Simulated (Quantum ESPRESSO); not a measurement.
Ge2Si4PGa, input and log of a self-consistent run

Simulated, not a measurement. The program is pw.x of Quantum ESPRESSO 7.5 (plane-wave density functional theory). The cell is made up: 8 atoms on a zincblende/diamond lattice, with randomly drawn elements, strain and displacements, not relaxed. PseudoDojo standard norm-conserving files (v0.5 for PBE, v0.4.1 for LDA and PBEsol) set the functional; there is no spin polarisation, spin-orbit coupling or dispersion term, and the masses in the input are unused placeholders.

Input:

```
&control calculation='scf', pseudo_dir='./dojo.nc.sr.pbe.v0_5.standard.upf', outdir='./o', disk_io='low', tprnfor=.true., tstress=.true. /
&system ibrav=0, nat=8, ntyp=4, nbnd=41, ecutwfc=79.96652505, nosym=.true., tot_charge=0,
 occupations='smearing', smearing='fd', degauss=0.0073498644
/
&electrons conv_thr=7.350e-09, electron_maxstep=60, /
ATOMIC_SPECIES
Ga 1.0 Ga.upf
Ge 1.0 Ge.upf
P 1.0 P.upf
Si 1.0 Si.upf
CELL_PARAMETERS angstrom
5.5248 -0.0191 -0.0059
-0.0191 5.5729 -0.024
-0.0059 -0.024 5.6055
ATOMIC_POSITIONS angstrom
Ge 0.0112 -0.0047 0.0166
Si 0.023 2.7963 2.8102
P 2.828 -0.0004 2.8297
Si 2.7642 2.7649 0.0102
Ge 1.4008 1.4024 1.3549
Si 1.2968 4.1304 4.1943
Si 4.1542 1.3818 4.1705
Ga 4.167 4.1454 1.3319
K_POINTS automatic
6 6 6 1 1 1
```

The log is shortened where brackets say so; the opening notice, blank lines, dates and the lines on written files are dropped, and the path of the files is cut. It prints rydbergs, bohrs and kilobars, and counts compression as positive stress.

```
     Program PWSCF v.7.5
     Parallel version (MPI & OpenMP), running on       4 processor cores
     Number of MPI processes:                 4
     Threads/MPI process:                     1
     [start-up lines left out]
     bravais-lattice index     =            0
     lattice parameter (alat)  =      10.4404  a.u.
     unit-cell volume          =    1164.6491 (a.u.)^3
     number of atoms/cell      =            8
     number of atomic types    =            4
     number of electrons       =        62.00
     number of Kohn-Sham states=           41
     kinetic-energy cutoff     =      79.9665  Ry
     charge density cutoff     =     319.8661  Ry
     scf convergence threshold =      7.3E-09
     mixing beta               =       0.7000
     number of iterations used =            8  plain     mixing
     Exchange-correlation= PBE
                           (   1   4   3   4   0   0   0)
     [axes and pseudopotential details left out]
   Cartesian axes
     site n.     atom                  positions (alat units)
         1        Ge     tau(   1) = (   0.0020272  -0.0008507   0.0030046  )
         2        Si     tau(   2) = (   0.0041630   0.5061327   0.5086486  )
         3        P      tau(   3) = (   0.5118704  -0.0000724   0.5121781  )
         4        Si     tau(   4) = (   0.5003225   0.5004492   0.0018462  )
         5        Ge     tau(   5) = (   0.2535460   0.2538356   0.2452380  )
         6        Si     tau(   6) = (   0.2347219   0.7476059   0.7591718  )
         7        Si     tau(   7) = (   0.7519137   0.2501070   0.7548640  )
         8        Ga     tau(   8) = (   0.7542305   0.7503209   0.2410750  )
     number of k points=   108  Fermi-Dirac smearing, width (Ry)=  0.0073
     Number of k-points >= 100: set verbosity='high' to print them.
     Dense  grid:   112483 G-vectors     FFT dimensions: (  60,  60,  64)
     Estimated max dynamical RAM per process >     391.49 MB
     Estimated total dynamical RAM >       1.45 GB
     Initial potential from superposition of free atoms
     starting charge      61.9931, renormalised to      62.0000
     Starting wfcs are   47 randomized atomic wfcs
     total cpu time spent up to now is        6.4 secs
     per-process dynamical memory:   332.8 Mb
     Self-consistent Calculation
     iteration #  1     ecut=    79.97 Ry     beta= 0.70
     Davidson diagonalization with overlap
     ethr =  1.00E-02,  avg # of iterations =  4.1
     Threshold (ethr) on eigenvalues was too large:
     Diagonalizing with lowered threshold
     Davidson diagonalization with overlap
     ethr =  3.00E-04,  avg # of iterations =  6.4
     total cpu time spent up to now is       41.6 secs
     total energy              =    -557.89657572 Ry
     estimated scf accuracy    <       0.20141591 Ry
     iteration #  2     ecut=    79.97 Ry     beta= 0.70
     Davidson diagonalization with overlap
     ethr =  3.25E-04,  avg # of iterations =  2.1
     total cpu time spent up to now is       54.1 secs
     total energy              =    -557.90619623 Ry
     estimated scf accuracy    <       0.03573158 Ry
     iteration #  3     ecut=    79.97 Ry     beta= 0.70
     Davidson diagonalization with overlap
     ethr =  5.76E-05,  avg # of iterations =  3.2
     total cpu time spent up to now is       69.8 secs
     total energy              =    -557.91440569 Ry
     estimated scf accuracy    <       0.02107835 Ry
     iteration #  4     ecut=    79.97 Ry     beta= 0.70
     Davidson diagonalization with overlap
     ethr =  3.40E-05,  avg # of iterations =  2.6
     total cpu time spent up to now is       83.3 secs
     total energy              =    -557.91870579 Ry
     estimated scf accuracy    <       0.00087994 Ry
     iteration #  5     ecut=    79.97 Ry     beta= 0.70
     Davidson diagonalization with overlap
     ethr =  1.42E-06,  avg # of iterations =  8.3
     total cpu time spent up to now is      102.9 secs
     total energy              =    -557.91892410 Ry
     estimated scf accuracy    <       0.00006954 Ry
     iteration #  6     ecut=    79.97 Ry     beta= 0.70
     Davidson diagonalization with overlap
     ethr =  1.12E-07,  avg # of iterations =  3.1
     total cpu time spent up to now is      116.7 secs
     total energy              =    -557.91894452 Ry
     estimated scf accuracy    <       0.00001617 Ry
     iteration #  7     ecut=    79.97 Ry     beta= 0.70
     Davidson diagonalization with overlap
     ethr =  2.61E-08,  avg # of iterations =  2.0
     total cpu time spent up to now is      129.9 secs
     total energy              =    -557.91894803 Ry
     estimated scf accuracy    <       0.00000053 Ry
     iteration #  8     ecut=    79.97 Ry     beta= 0.70
     Davidson diagonalization with overlap
     ethr =  8.47E-10,  avg # of iterations =  4.0
     total cpu time spent up to now is      146.6 secs
     total energy              =    -557.91894827 Ry
     estimated scf accuracy    <       0.00000017 Ry
     iteration #  9     ecut=    79.97 Ry     beta= 0.70
     Davidson diagonalization with overlap
     ethr =  2.77E-10,  avg # of iterations =  2.0
     total cpu time spent up to now is      159.0 secs
     total energy              =    -557.91894832 Ry
     estimated scf accuracy    <       0.00000002 Ry
     iteration # 10     ecut=    79.97 Ry     beta= 0.70
     Davidson diagonalization with overlap
     ethr =  2.62E-11,  avg # of iterations =  2.0
     total cpu time spent up to now is      172.9 secs
     End of self-consistent calculation
     [lines on levels left out]
!    total energy              =    -557.91894832 Ry
     estimated scf accuracy    <          1.8E-09 Ry
     smearing contrib. (-TS)   =      -0.00101042 Ry
     internal energy E=F+TS    =    -557.91793790 Ry
     The total energy is F=E-TS. E is the sum of the following terms:
     one-electron contribution =    -336.16232160 Ry
     hartree contribution      =     206.08979785 Ry
     xc contribution           =    -145.50012093 Ry
     ewald contribution        =    -282.34529322 Ry
     convergence has been achieved in  10 iterations
     Forces acting on atoms (cartesian axes, Ry/au):
     atom    1 type  2   force =    -0.01460293    0.00250547   -0.03024627
     atom    2 type  4   force =    -0.02151749   -0.01083789   -0.01861084
     atom    3 type  3   force =    -0.01902884   -0.01698168    0.00211950
     atom    4 type  4   force =     0.00658651    0.01678815   -0.04253196
     atom    5 type  2   force =     0.00697860    0.00423527    0.03950754
     atom    6 type  4   force =     0.05318415    0.00822658    0.00835805
     atom    7 type  4   force =    -0.00341112    0.00843669    0.01193068
     atom    8 type  1   force =    -0.00818887   -0.01237260    0.02947330
     Total force =     0.103720     Total SCF correction =     0.000211
     Computing stress (Cartesian axis) and pressure
          total   stress  (Ry/bohr**3)                   (kbar)     P=       -2.83
   0.00001493   0.00014307   0.00002041            2.20       21.05        3.00
   0.00014307  -0.00001805   0.00007447           21.05       -2.66       10.96
   0.00002041   0.00007447  -0.00005455            3.00       10.96       -8.03
     init_run     :      6.03s CPU      6.38s WALL (       1 calls)
     electrons    :    165.10s CPU    166.50s WALL (       1 calls)
     forces       :      2.72s CPU      2.77s WALL (       1 calls)
     stress       :      9.54s CPU      9.54s WALL (       1 calls)
     [timing details left out]
     PWSCF        :   3m 3.58s CPU   3m 5.45s WALL
     JOB DONE.
```

In other units: free energy -7590.874 eV for the cell, pressure -0.28 GPa, largest force component 1.367 eV/Å. A rerun of this cell at 1377 eV and a 8 x 8 x 8 mesh moved values by no more than 0.003 eV in energy, 0.02 GPa in stress and 0.002 eV/Å in force.